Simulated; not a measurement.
Starting structure, H put at a top As site (TaSiAs, P4/nmm (No. 129), (0 0 1) face):

```xyz
11
Lattice="3.5142 0.0000 0.0000 0.0000 3.5142 0.0000 0.0000 0.0000 30.8212" Properties=species:S:1:pos:R:3 pbc="T T T"
Ta    1.7571    0.0000    8.5000
As    0.0000    1.7571    9.5662
As    1.7571    0.0000   11.3324
Ta    0.0000    1.7571   12.3986
Si    0.0000    0.0000   14.4115
Si    1.7571    1.7571   14.4115
Ta    1.7571    0.0000   16.3927
As    0.0000    1.7571   17.5252
As    1.7571    0.0000   20.7965
Ta    0.0000    1.7571   20.0866
H     1.7571    0.0000   22.2965
```

The calculation used DFT PBE, scalar-relativistic, plane waves, PAW. Cutoff 420 eV; k points 8×8×1 on the computed 11-atom cell (Γ-centred); Gaussian smearing, width 0.10 eV; no spin polarisation. A dipole correction removes the field between periodic images along c.

Atoms 1, 2, 3, 4 (counted from 1) are held. The cell is fixed. Force threshold 0.03 eV/Å.

```json
{"step": "1", "E − E_final (eV)": "0.241", "largest force (eV/Å)": "1.701"}
{"step": "2", "E − E_final (eV)": "0.024", "largest force (eV/Å)": "0.643"}
{"step": "3", "E − E_final (eV)": "0.002", "largest force (eV/Å)": "0.160"}
{"step": "4", "E − E_final (eV)": "0.000", "largest force (eV/Å)": "0.023"}
{"step": "5", "E − E_final (eV)": "0.000", "largest force (eV/Å)": "0.023"}
```

Task: What is the final structure?

Result:
```xyz
11
Lattice="3.5142 0.0000 0.0000 0.0000 3.5142 0.0000 0.0000 0.0000 30.8212" Properties=species:S:1:pos:R:3 pbc="T T T"
Ta    1.7571    0.0000    8.5000
As    0.0000    1.7571    9.5662
As    1.7571    0.0000   11.3324
Ta    0.0000    1.7571   12.3986
Si    0.0000    0.0000   14.4106
Si    1.7571    1.7571   14.4106
Ta    1.7571    0.0000   16.4068
As    0.0000    1.7571   17.4478
As    1.7571    0.0000   20.9481
Ta    0.0000    1.7571   19.9416
H     1.7571    0.0000   22.4869
```

The end is the local minimum or symmetric point that this start leads to.

Spin–orbit coupling is left out, which can shift energies with elements as heavy as these.

Wall-clock times: PBE cell relaxation (6 atoms), 84 s on one thread of Intel Xeon 6975P-C (Granite Rapids); PBE relaxation (2 runs, 10 to 11 atoms), 2.1 to 5 min each on 2 threads (processor not recorded). Launch command of the longest: `dft run input.yaml --threads 2 --pin off --max-ram 6144MiB --backend cpu --events-out ev --progress --plain --runs-dir out`. The times give a sense of scale, and aren't a controlled comparison. Some hosts were shared, and the program was a development build.
